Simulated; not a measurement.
Ti (P6/mmm), relaxed and computed with several functionals (plane waves, PAW).

```
functional  a (Å)  c (Å)  V (Å³/atom)
----------  -----  -----  -----------
r²SCAN+D4   4.560  2.820        16.93
r²SCAN      4.568  2.824        17.01
LDA         4.451  2.771        15.84
PBEsol      4.515  2.799        16.47
```

Not the usual ambient phase: Ti, P6/mmm (Ti on 1a, Ti on 2d). All cells were relaxed under the symmetry of their starts (and spin orders); stability against distortions was not tested throughout. Rows with no word on spin ran without spin polarisation.

Potentials: the later of the program's two PAW sets.

The program is a plane-wave DFT code.
